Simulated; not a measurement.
The cell whose phonons are given is a generated cell of Pb: the first start was made by placing the elements on the sites of a structure type, and the end was not matched to a known phase here, so it may be hypothetical. Known forms of Pb include space group No. 225.

Phonons of a relaxed structure of Pb by density-functional perturbation theory (low response-accuracy setting, no LO–TO term) at Γ and zone-boundary points with q components 0 or ½ of the primitive reciprocal vectors. Computed with PBEsol (plane waves to 420 eV, PAW, scalar-relativistic). Γ-centred k-mesh 12×12×6, Fermi–Dirac smearing 0.05 eV. The values are rounded to 5 cm⁻¹; in metals and narrow-gap cells they move by 10 % and more with mesh and smearing.

```
CELL_PARAMETERS angstrom
      4.86646     0.00000     0.00000
     -2.43323     4.21448     0.00000
      0.00000     0.00000     8.03352
ATOMIC_POSITIONS crystal
  Pb 0.33333 0.66667 0.06310
  Pb 0.66667 0.33333 0.56310
  Pb 0.66667 0.33333 0.93690
  Pb 0.33333 0.66667 0.43690
```

Space group P6₃/mmc (No. 194), AFLOW prototype A_hP4_194_f (as in C).

```csv
q,wavenumbers (cm⁻¹; i marks imaginary)
Γ,"10i (×2), 0 (×3), 75, 100, 110 (×5)"
"M (½, 0, 0)","25i, 20i, 5, 20, 65, 80, 90, 100, 115 (×4)"
"A (0, 0, ½)","10 (×4), 45 (×2), 105 (×2), 110 (×4)"
"L (½, 0, ½)","10i (×4), 80 (×2), 95 (×2), 115 (×4)"
```

It is dynamically unstable: imaginary modes at M (½, 0, 0) (25i cm⁻¹).

Following the mode at M (½, 0, 0): The pattern moves Pb by 1.00 (largest amplitude of each element, relative to the largest of all) and lowers the symmetry to Pnma (No. 62) in a cell of 8 atoms. On relaxation it does not go back: it reaches P6₃/mmc (No. 194), hcp (Mg type), 0.36 eV/atom below the parent; volume -27.4 %.

Space group P6₃/mmc (No. 194); a = 3.472 Å, b = 3.472 Å, c = 5.728 Å, α = 90.00°, β = 90.00°, γ = 120.00°

| atom | site | symmetry | x | y | z |
|---|---|---|---|---|---|
| Pb | 2c | -6m2 | 0.3333 | 0.6667 | 0.2500 |

No spin polarisation in the result.
